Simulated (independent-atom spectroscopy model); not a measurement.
## Electron backscattering and penetration of Cs₂HfBr₆

Material: Cs₂HfBr₆, density 4.655 g/cm³ (from a DFT-relaxed cell). Monte Carlo simulation with 6000 electron tracks, free-atom Dirac elastic cross sections and the Joy-Luo stopping power; no straggling, secondaries or channelling.

Beam tilt 45° from the normal.

| beam (keV) | backscatter coefficient | mean exit energy / beam energy | depth holding 99 % of tracks (nm) | median deposition depth (nm) | radius holding 90 % of exits (nm) |
| --- | --- | --- | --- | --- | --- |
| 2 | 0.46 | 0.73 | 61 | 15 | 33 |
| 15 | 0.50 | 0.77 | 1200 | 330 | 700 |
| 20 | 0.49 | 0.77 | 1900 | 540 | 1100 |

Run: 1.2 s of CPU time on 1 thread of Intel(R) Xeon(R) Processor @ 2.60GHz (shared host), peak memory 0.87 GiB.
